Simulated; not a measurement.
## A plane-wave run on MgSiSb$_{2}$

Input file of the program:

```yaml
crystal:
  lattice:
    - [0.0, 6.27548, 0.0]
    - [6.27548, 0.0, 0.0]
    - [3.13774, 3.13774, -5.530406]
  atoms:
    - { symbol: Sb, position: [0.6679, 0.125, 0.25] }
    - { symbol: Sb, position: [0.875, 0.9179, 0.75] }
    - { symbol: Sb, position: [0.0821, 0.625, 0.25] }
    - { symbol: Sb, position: [0.375, 0.3321, 0.75] }
    - { symbol: Si, position: [0.0, 0.0, 0.0] }
    - { symbol: Si, position: [0.75, 0.25, 0.5] }
    - { symbol: Mg, position: [0.25, 0.75, 0.5] }
    - { symbol: Mg, position: [0.5, 0.5, 0.0] }
  symmetry: { tolerance: 0.0003 }
kpoints:
  mp_grid: { grid: [2, 2, 2], shift: [0, 0, 0] }
magnetization:
  spin_polarized: false
scf:
  occupations: { method: fermi_dirac }
hamiltonian:
  pseudopotentials: { kind: paw }
  xc: hse06
basis:
  ecutwfc: 420
  fft_grid_basis: typed
output:
  forces: true
  stress: true
  eigenvalues: true
  bader: true
  populations: true
  elf: true
  write_potential: true
  volumetric_format: npy
  dos:
    e_range: [-12, 8]
    de: 0.05
    projected: { site_lists: { Mg: [Mg], Sb: [Sb], Si: [Si] } }
    method: { smearing: { sigma: 0.1, scheme: gaussian } }
```

Parts of the output:

```
SCF iter   1: F=—  Δρ=1.12e-3  dr2=2.92e-3
SCF iter   2: F=—  Δρ=5.55e-4  dr2=5.31e-4  defer=3
SCF iter   3: F=—  Δρ=1.52e-4  dr2=1.00e-4
SCF iter   4: F=-31056.5404 eV  Δρ=5.93e-5  dr2=1.58e-5
SCF iter   1: F=—  Δρ=4.04e-3  dr2=3.16e-2
SCF iter   2: F=—  Δρ=1.55e-3  dr2=6.24e-3
SCF iter   3: F=—  Δρ=1.18e-3  dr2=1.73e-3
SCF iter   4: F=—  Δρ=3.89e-4  dr2=2.58e-4
SCF iter   5: F=—  Δρ=3.84e-5  dr2=6.37e-5  defer=1
SCF iter   6: F=—  Δρ=9.70e-5  dr2=5.92e-5  defer=1
SCF iter   7: F=-31075.8164 eV  Δρ=1.27e-5  dr2=2.05e-6
hybrid outer 1: dexx = +1.864e-2 eV, tail = 1.30e-4 eV
SCF iter   1: F=—  Δρ=3.90e-5  dr2=6.30e-6
SCF iter   2: F=—  Δρ=1.82e-5  dr2=1.12e-6
SCF iter   3: F=—  Δρ=5.19e-6  dr2=6.29e-8  defer=3
SCF iter   4: F=—  Δρ=1.49e-6  dr2=7.64e-9  defer=3
SCF iter   5: F=-31075.8161 eV  Δρ=3.55e-7  dr2=4.22e-10  defer=2
hybrid outer 2: dexx = +1.380e-6 eV, tail = 3.39e-8 eV, Δε = 2.11e-3 eV (about 6.36e-5 eV left of the loop's levels), ΔF = 5.68e-3 eV/Å (tail 8.02e-4)
Free energy (F): -31075.8161 eV
Frozen-core exchange: fock
Harris-Foulkes:  -31075.8161 eV  (|F-HF|=7.28e-12)
Internal energy: -31075.8150 eV  (E = F + TS)
E sigma→0 (E₀):  -31075.8155 eV
Entropy (-TS):   -0.0011 eV (-0.142 meV/atom)
Fermi energy:    7.6000 eV
--- Per-component energies (eV) ---
  E_band       = -1655.8029
  E_kinetic    = 1071.7218
  E_local      = -10669.6214  (includes V_loc(G=0)·N_el)
  E_nonlocal   = 1694.6583
  E_hartree    = 4531.6718
  E_xc         = -584.6672
  E_vxc        = -450.9510  (∫ρ·V_xc dr)
  E_exx        = -277.2896  (= α·E_x^exact, valence–valence)
  E_paw        = -19804.9255  (= ΣΔE_a)
  E_vpaw       = -1810.3750  (= ΣTr[D̂ρ^β])
  E_aug_tail   = 0.0000  (compensation charges beyond the density's cutoff)
  E_ewald      = -7037.2764
  E_core_change = -0.0868  (= ΣΔE_core)
  E_smearing   = -0.0011  (= −TS)
--- Stress (GPa, compression-positive) ---
        6.7195       0.0000       0.0000
        0.0000       6.7195       0.0000
        0.0000       0.0000       6.3584
  P = ⅓ Tr σ = 6.5991 GPa (65.991 kbar)
--- Bader charges: 8 sites ---
  site symbol  charge [e]  shift [e]
     0     Sb     -0.9858     0.0011
     1     Sb     -0.9857     0.0011
     2     Sb     -0.9858     0.0011
     3     Sb     -0.9857     0.0011
     4     Si      0.4345     0.0027
     5     Si      0.4345     0.0027
     6     Mg      1.5369     0.0005
     7     Mg      1.5369     0.0005
```

Absolute energies hang on the potentials; compare differences alone.

Origin: a known structure type with other elements, at an estimated volume, so it need not be a known compound. Caveats: the exchange threshold is loose for a stress; the SCF threshold is loose for a stress; hybrid functional on a coarse k mesh.

Run time: the run behind this (8 atoms in its input) took 95 s on 2 threads (processor not recorded). The program was a development build.
